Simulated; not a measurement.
# Data sheet: AlN (DFT)

AlN:
```
AlN
1.0
    0.00000     2.01522     2.01522
    2.01522     0.00000     2.01522
    2.01522     2.01522     0.00000
N Al
1 1
Cartesian
  0.00000   0.00000   0.00000
  2.01522   2.01522   2.01522
```

Space group Fm-3m (No. 225), rock salt; conventional cell a = b = c = 4.030 Å, α = β = γ = 90.00°.

Method: DFT-HSE06 with PAW potentials. Structure relaxed to zero pressure with the same functional. Other levels are named where they apply.

Cell and energy:

```
Quantity              Value
---------------  ----------
Volume per atom     8.18 Å³
Density          4.16 g/cm³
```

Electronic structure:

```
Item                                                           Result
----------------------------------------  ---------------------------
Band gap                                           6.14 eV (indirect)
Valence-band maximum                                             at Γ
Conduction-band minimum                   at X (3 equivalent valleys)
Smallest direct gap on the standard path                      7.35 eV
```

Mechanics:

```
Item                                  Value
----------------------------------  -------
Bulk modulus (Birch–Murnaghan fit)  280 GPa
Pressure derivative B′                  3.9
```

Charges:

```
Property                                        Value
--------------------------------  -------------------
Bader charges                     N -2.53, Al +2.53 e
```

This is a known high-pressure phase of the composition, computed here at zero pressure and temperature. The cell was relaxed with HSE06 under the symmetry of its start; whether a distortion lowers the energy is not shown. The hybrid was solved on a coarse mesh, the path and, where they were found, the r²SCAN edge points; its band edges are the extreme levels among these.

Potentials: the later of the program's two PAW sets.
